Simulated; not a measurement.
# YbSi2Au2: reading a single point

```yaml
crystal:
  lattice:
    - [-0.13430, 4.42420, -0.00321]
    - [4.26480, -0.13430, 0.00542]
    - [2.05875, 2.14881, -5.15028]
  atoms:
    - { symbol: Yb, position: [0.02795, 0.98621, 0.96757] }
    - { symbol: Au, position: [0.67517, 0.18089, 0.53416] }
    - { symbol: Au, position: [0.16690, 0.69993, 0.53731] }
    - { symbol: Si, position: [0.38028, 0.36837, 0.32628] }
    - { symbol: Si, position: [0.58107, 0.68075, 0.69495] }
```

Method: PBE, with U_eff = 7.31 eV on Yb f (all-electron-ortho-atomic projectors), collinear spin; PAW, plane waves to 420 eV, 5×5×4 (shifted by 0.5, 0, 0 steps) mesh, fermi-dirac occupations (width 0.1 eV), atoms fixed.

The state carries no moments; the state need not be the lowest.

Q: Which atom feels the largest force, and which way?

A: The largest is on Si5: 10.31 eV/Å, components (-8.26, 0.92, -6.09). It makes 167° with the line to a nearest neighbour, Au2 at 1.97 Å, pointing away from it.

Q: How is the charge shared?

A: Bader charges in e: Yb +1.33, Si +0.83 to +1.04, Au -1.78 to -1.42. In the mean Yb gives up most and Au takes most.

Q: Is there a gap?

A: It is a metal, with about 2.3 states/eV a cell as the mean within 0.25 eV of the Fermi level, mostly Si p (44 %) and Yb d (25 %).

Q: What does the stress say?

A: The pressure is 27.7 GPa (compression positive), so with the atoms held at these fractions the cell would first expand; the forces are large, so a full relaxation may end otherwise. The principal stresses 11.5, 26.1, 45.5 GPa differ, so its shape would change too.

Origin: a cell with some sites substituted, so it need not be a known compound. Caveats: the input typed no starting moments; the k mesh is coarse if the cell is a metal; atoms or cell far from equilibrium.

Run time: the run behind this (5 atoms in its input) took 1.7 min of wall time on one thread (processor not recorded). The program was a development build.
